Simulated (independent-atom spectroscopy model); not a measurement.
Simulated without chemical shifts from Dirac-Slater cross sections, dipole angular factors and TPP-2M paths; analyser transmission is flat. The TPP-2M gap parameter is set to 0, which shortens the paths if the solid is an insulator. Listed are full shells bound by more than 14 eV, with kinetic energy above 150 eV and area above 1 % of the strongest (a doublet is listed only if both partners pass the cuts on binding and kinetic energy, and then whole if its stronger partner passes 1 %); Auger lines and the 2s levels of N, O and F are left out, and shallow levels are bands in real solids. Conditions: photon energy 1253.6 eV, 54.7° between source and analyser; density 5.685 g/cm³.

Q: Which composition gives this spectrum?

```tsv
binding energy (eV)	relative intensity
35.5	14.8
37.6	7.6
58.9	11.7
59.9	6.0
63.2	7.2
101.0	6.7
162.5	42.2
163.6	21.5
227.9	100.0
230.9	44.9
231.1	68.6
394.0	78.7
411.6	39.0
506.3	27.1
778.1	59.7
793.2	30.1
925.1	15.8
```

In this model the signal per atom, relative to the largest, is 0.838 for the peak at 227.9, 1.00 for the peak at 778.1, 0.188 for the peak at 230.9.

A. Co₂Mo₃S₄
B. Co₂Mo₃S₃
C. CoMo₂S₄
D. Co₂Mo₂S₃

A: C. Assignments: 35.5 Mo 4p3/2, 37.6 Mo 4p1/2, 58.9 Co 3p3/2, 59.9 Co 3p1/2, 63.2 Mo 4s, 101.0 Co 3s, 162.5 S 2p3/2, 163.6 S 2p1/2, 227.9 Mo 3d5/2, 230.9 S 2s, 231.1 Mo 3d3/2, 394.0 Mo 3p3/2, 411.6 Mo 3p1/2, 506.3 Mo 3s, 778.1 Co 2p3/2, 793.2 Co 2p1/2, 925.1 Co 2s. Intensity over signal per atom gives Mo 100.0/0.838 ≈ 120, Co 59.7/1.00 ≈ 60, S 44.9/0.188 ≈ 240, in the ratio 2 : 1 : 4.
